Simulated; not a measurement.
## Pb$_{2}$C, one cell by several methods

```yaml
crystal:
  lattice:
    - [0.00000, 3.30238, 3.30238]
    - [3.30238, 0.00000, 3.30238]
    - [3.30238, 3.30238, 0.00000]
  atoms:
    - { symbol: C, position: [0.00000, 0.00000, 0.00000] }
    - { symbol: Pb, position: [0.25000, 0.25000, 0.25000] }
    - { symbol: Pb, position: [0.75000, 0.75000, 0.75000] }
```

Atoms are numbered in the order listed.

Conventional cell: a = 6.605 Å, b = 6.605 Å, c = 6.605 Å, α = 90.00°, β = 90.00°, γ = 90.00°. C (atom 1) has 8 Pb at 2.86 Å as nearest neighbours. Pb (atom 2) is surrounded by 4 C at 2.86 Å.

The cell was built from the fluorite type and relaxed in the same program, and has space group Fm-3m; it needn't be a known or the stable phase.

Spin–orbit coupling is left out, though it moves levels of the heavy atoms by tenths of an eV or more.

All numbers are computed: DFT, PBE, PAW with the program's default frozen-core files, scalar-relativistic; DFT, PBE, all-electron PAW with datasets made for the crystal, scalar-relativistic; DFT, PBE, all-electron LAPW, scalar-relativistic.

For PAW: a Γ-centred 10×10×10 k mesh, Fermi–Dirac smearing of 0.05 eV, cutoff 420 eV, no spin polarisation. The crystal-made all-electron datasets (AE datasets) take a cutoff of 260 eV at this cell. LAPW targets a basis error of 1 meV/atom. The runs share mesh, smearing and spin set-up. Plane-wave (PAW) pressures include the program's estimate of the Pulay term.

Stress and pressure are positive in compression.

Levels count from the Fermi level.

| quantity | PAW | AE datasets | LAPW |
| --- | --- | --- | --- |
| pressure (GPa) | 0.00 | 0.01 | 0.01 |
| highest filled level at X (eV) | -1.942 | -1.942 | -1.942 |
| lowest empty level at X (eV) | 1.274 | 1.274 | 1.274 |
| highest filled level at W (eV) | -0.295 | -0.294 | -0.294 |
| lowest empty level at W (eV) | 1.373 | 1.372 | 1.372 |

PAW's pressure differs from the LAPW value by about 0.01 GPa or less.

Cost: 3 timed runs behind this (inputs of 3 atoms) needed 15 to 36 s of wall time each, on one thread (processor not recorded). The program was a development build.
